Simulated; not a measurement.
The cell whose phonons are given is a generated cell of Ir: the first start was made by placing the elements on the sites of a structure type, and the end was not matched to a known phase here, so it may be hypothetical. Known forms of Ir include space group No. 225.

Phonons of a relaxed structure of Ir by density-functional perturbation theory (low response-accuracy setting, no LO–TO term) at Γ and zone-boundary points with q components 0 or ½ of the primitive reciprocal vectors. All values below come from PBEsol (plane waves to 420 eV, PAW, scalar-relativistic). Γ-centred k-mesh 20×20×12, Fermi–Dirac smearing 0.05 eV. The values are rounded to 5 cm⁻¹; in metals and narrow-gap cells they move by 10 % and more with mesh and smearing.

```xyz
2
Lattice="2.7190 0.0000 0.0000 -1.3595 2.3548 0.0000 0.0000 0.0000 4.4079" Properties=species:S:1:pos:R:3 pbc="T T T"
Ir     0.0000     1.5698     1.1020
Ir     1.3595     0.7849     3.3059
```

Space group P6₃/mmc (No. 194), hcp (Mg type).

```csv
q,wavenumbers (cm⁻¹; i marks imaginary)
Γ,"0 (×3), 125 (×2), 200"
"M (½, 0, 0)","100, 120, 155, 170 (×2), 195"
"A (0, 0, ½)","95 (×4), 170 (×2)"
"L (½, 0, ½)","130 (×2), 135 (×2), 195 (×2)"
```

Question: What do these wavenumbers say about the structure?

Answer: No instability shows at these points (nothing beyond 15i cm⁻¹, the threshold used here). Other wavevectors were not sampled, so this does not prove stability.

No spin polarisation in the result.
